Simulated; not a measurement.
Geometry optimisation: input, command and trajectory.

```yaml
crystal:
  lattice:
    - [5.4575069756, 0.0, 0.0]
    - [-2.7287534878, 4.7263396821, 0.0]
    - [0.0, 0.0, 5.3869215883]
  atoms:
    - { symbol: Sr, position: [0.3333333333, 0.6666666667, 0.2775] }
    - { symbol: Sr, position: [0.6666666667, 0.3333333333, 0.7225] }
    - { symbol: In, position: [0.0, 0.0, 0.0] }
    - { symbol: Pd, position: [0.0, 0.0, 0.3809] }
    - { symbol: Pd, position: [0.0, 0.0, 0.6191] }
basis:
  ecutwfc: 420
kpoints:
  mp_grid: { grid: [6, 6, 4] }
hamiltonian:
  xc: pbe
scf:
  occupations: { method: gaussian, width: 0.1 }
  lower_state_search: "off"
output:
  forces: true
  stress: true
  eigenvalues: true
relax:
  adjacent_minimum: "off"
  f_tol: 0.04
  max_steps: 70
  cell: { stress_tol: 0.4 }
```

```bash
dft run input.yaml --threads 1 --pin off --max-ram 2560MiB --backend cpu --events-out ev --progress --plain --runs-dir out
```

Computed with an electronic-structure code, DFT PBE, scalar-relativistic, plane waves, PAW.

Of 17 frames 10 are shown, positions in Å and forces in eV/Å; the SCF threshold varies from step to step. Steps run on the plane waves of an earlier cell, with a Pulay correction in the pressure. The basis is chosen afresh for the last frame, the zero of the energies, and at times for earlier ones too; energy and pressure step there, also at an unchanged geometry. 

```xyz
5
Lattice="5.4575 0.0000 0.0000 -2.7288 4.7263 0.0000 0.0000 0.0000 5.3869" Properties=species:S:1:pos:R:3:forces:R:3 pbc="T T T" step=1 free_energy_over_end_meV_per_atom=15328.24 pressure_GPa=195.47
Sr    0.0000    3.1509    1.4949    0.0000    0.0000   -0.2034
Sr    2.7288    1.5754    3.8921    0.0000    0.0000    0.2034
In    0.0000    0.0000    0.0000    0.0000    0.0000    0.0000
Pd    0.0000    0.0000    2.0519    0.0000    0.0000 -320.5818
Pd    0.0000    0.0000    3.3350    0.0000    0.0000  320.5818
5
Lattice="5.4683 0.0000 0.0000 -2.7342 4.7357 0.0000 0.0000 0.0000 5.7172" Properties=species:S:1:pos:R:3:forces:R:3 pbc="T T T" step=3 free_energy_over_end_meV_per_atom=3279.55 pressure_GPa=55.14
Sr    0.0000    3.1571    1.5880    0.0000    0.0000    0.1160
Sr    2.7342    1.5786    4.1292    0.0000    0.0000   -0.1160
In    0.0000    0.0000    0.0000    0.0000    0.0000    0.0000
Pd    0.0000    0.0000    1.9768    0.0000    0.0000  -20.5740
Pd    0.0000    0.0000    3.7404    0.0000    0.0000   20.5740
5
Lattice="5.4695 0.0000 0.0000 -2.7348 4.7367 0.0000 0.0000 0.0000 6.2433" Properties=species:S:1:pos:R:3:forces:R:3 pbc="T T T" step=5 free_energy_over_end_meV_per_atom=1277.75 pressure_GPa=23.71
Sr    0.0000    3.1578    1.7456    0.0000    0.0000    0.1701
Sr    2.7348    1.5789    4.4977    0.0000    0.0000   -0.1701
In    0.0000    0.0000    0.0000    0.0000    0.0000    0.0000
Pd    0.0000    0.0000    2.1325    0.0000    0.0000   -6.7419
Pd    0.0000    0.0000    4.1108    0.0000    0.0000    6.7419
5
Lattice="5.4662 0.0000 0.0000 -2.7331 4.7339 0.0000 0.0000 0.0000 6.5099" Properties=species:S:1:pos:R:3:forces:R:3 pbc="T T T" step=6 free_energy_over_end_meV_per_atom=766.58 pressure_GPa=14.17
Sr    0.0000    3.1559    1.8326    0.0000    0.0000    0.1612
Sr    2.7331    1.5780    4.6774    0.0000    0.0000   -0.1612
In    0.0000    0.0000    0.0000    0.0000    0.0000    0.0000
Pd    0.0000    0.0000    2.2052    0.0000    0.0000   -2.9183
Pd    0.0000    0.0000    4.3048    0.0000    0.0000    2.9183
5
Lattice="5.4313 0.0000 0.0000 -2.7157 4.7037 0.0000 0.0000 0.0000 7.0486" Properties=species:S:1:pos:R:3:forces:R:3 pbc="T T T" step=8 free_energy_over_end_meV_per_atom=346.03 pressure_GPa=1.32
Sr    0.0000    3.1358    2.0102    0.0000    0.0000    0.1241
Sr    2.7157    1.5679    5.0384    0.0000    0.0000   -0.1241
In    0.0000    0.0000    0.0000    0.0000    0.0000    0.0000
Pd    0.0000    0.0000    2.3619    0.0000    0.0000   -0.4013
Pd    0.0000    0.0000    4.6867    0.0000    0.0000    0.4013
5
Lattice="5.1712 0.0000 0.0000 -2.5856 4.4784 0.0000 0.0000 0.0000 7.2632" Properties=species:S:1:pos:R:3:forces:R:3 pbc="T T T" step=10 free_energy_over_end_meV_per_atom=283.07 pressure_GPa=-0.18
Sr    0.0000    2.9856    2.1441    0.0000    0.0000    0.0320
Sr    2.5856    1.4928    5.1191    0.0000    0.0000   -0.0320
In    0.0000    0.0000    0.0000    0.0000    0.0000    0.0000
Pd    0.0000    0.0000    2.4233    0.0000    0.0000    0.0312
Pd    0.0000    0.0000    4.8399    0.0000    0.0000   -0.0312
5
Lattice="5.0254 0.0000 0.0000 -2.5127 4.3522 0.0000 0.0000 0.0000 7.5255" Properties=species:S:1:pos:R:3:forces:R:3 pbc="T T T" step=12 free_energy_over_end_meV_per_atom=39.61 pressure_GPa=3.31
Sr    0.0000    2.9014    2.2579    0.0000    0.0000   -0.0037
Sr    2.5127    1.4507    5.2676    0.0000    0.0000    0.0037
In    0.0000    0.0000    0.0000    0.0000    0.0000    0.0000
Pd    0.0000    0.0000    2.5039    0.0000    0.0000    0.1819
Pd    0.0000    0.0000    5.0216    0.0000    0.0000   -0.1819
5
Lattice="5.0823 0.0000 0.0000 -2.5412 4.4014 0.0000 0.0000 0.0000 7.7949" Properties=species:S:1:pos:R:3:forces:R:3 pbc="T T T" step=13 free_energy_over_end_meV_per_atom=13.15 pressure_GPa=0.55
Sr    0.0000    2.9343    2.5200    0.0000    0.0000   -0.2785
Sr    2.5412    1.4671    5.2748    0.0000    0.0000    0.2785
In    0.0000    0.0000    0.0000    0.0000    0.0000    0.0000
Pd    0.0000    0.0000    2.5955    0.0000    0.0000    0.0855
Pd    0.0000    0.0000    5.1994    0.0000    0.0000   -0.0855
5
Lattice="5.0441 0.0000 0.0000 -2.5220 4.3683 0.0000 0.0000 0.0000 7.9049" Properties=species:S:1:pos:R:3:forces:R:3 pbc="T T T" step=15 free_energy_over_end_meV_per_atom=0.33 pressure_GPa=0.05
Sr    0.0000    2.9122    2.3786    0.0000    0.0000    0.0012
Sr    2.5220    1.4561    5.5263    0.0000    0.0000   -0.0012
In    0.0000    0.0000    0.0000    0.0000    0.0000    0.0000
Pd    0.0000    0.0000    2.6349    0.0000    0.0000    0.0582
Pd    0.0000    0.0000    5.2700    0.0000    0.0000   -0.0582
5
Lattice="5.0452 0.0000 0.0000 -2.5226 4.3693 0.0000 0.0000 0.0000 7.9126" Properties=species:S:1:pos:R:3:forces:R:3 pbc="T T T" step=17 free_energy_over_end_meV_per_atom=0.00 pressure_GPa=-0.01
Sr    0.0000    2.9128    2.3812    0.0000    0.0000    0.0013
Sr    2.5226    1.4564    5.5315    0.0000    0.0000   -0.0013
In    0.0000    0.0000    0.0000    0.0000    0.0000    0.0000
Pd    0.0000    0.0000    2.6426    0.0000    0.0000   -0.0154
Pd    0.0000    0.0000    5.2700    0.0000    0.0000    0.0154
```

The start puts this composition into another compound's structure type, which needn't suit it. At the end the space group is P-3m1 (tolerance 0.05 Å).

Time: 5 min on 1 thread of Arm Neoverse N1 (shared host), peak memory 0.49 GiB.

The k mesh is coarse.